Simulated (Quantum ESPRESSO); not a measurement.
```
CELL_PARAMETERS angstrom
      3.61015     0.00000     0.00000
      0.00000     3.61015     0.00000
      0.00000     0.00000     6.39879
ATOMIC_POSITIONS crystal
  Rb 0.00000 0.00000 0.00000
  Al 0.50000 0.50000 0.50000
  F  0.50000 0.50000 0.78058
  F  0.50000 0.50000 0.21942
  F  0.50000 0.00000 0.50000
  F  0.00000 0.50000 0.50000
```
The cell was made here from a computed Materials Project entry: strained by +2 % along the unique axis and by -1 % across it, atoms relaxed (PBE without dispersion, pw.x of a modified build of Quantum ESPRESSO, symmetry kept). The parent is RbAlF4 in P4/mmm; whether this form has been observed was not checked. Stability against distortions was not tested.

A lattice sum over point charges, one formal value an element (Rb +1, Al +3, F -1), with no Sternheimer factor, costs far less than a self-consistent run. Taken along the main axis of each site's self-consistent tensor, it gives:

| site | V along that axis, point charges (a.u.) |
|---|---|
| Rb (atom 1) | 0.006 |
| Al (atom 2) | -0.012 |
| F1 (atoms 3, 4) | 0.119 |
| F2 (atoms 5, 6) | 0.251 |

Q: How do the values of PBE PAW (JTH datasets; density from pw.x of Quantum ESPRESSO, gradients reconstructed from it by a script) compare?

A: 
```tsv
site	Vzz, PAW (a.u.)	PAW over point charges
Rb	0.064	10
Al	-0.176	15
F1	0.648	5.4
F2	1.217	4.8
```
  Cores are frozen. Against all-electron runs on small test molecules, this scheme's |Vzz| missed by −7 % on Al, −6 to +4 % (−29 % in KF) on F. Rb had no test against all-electron runs.
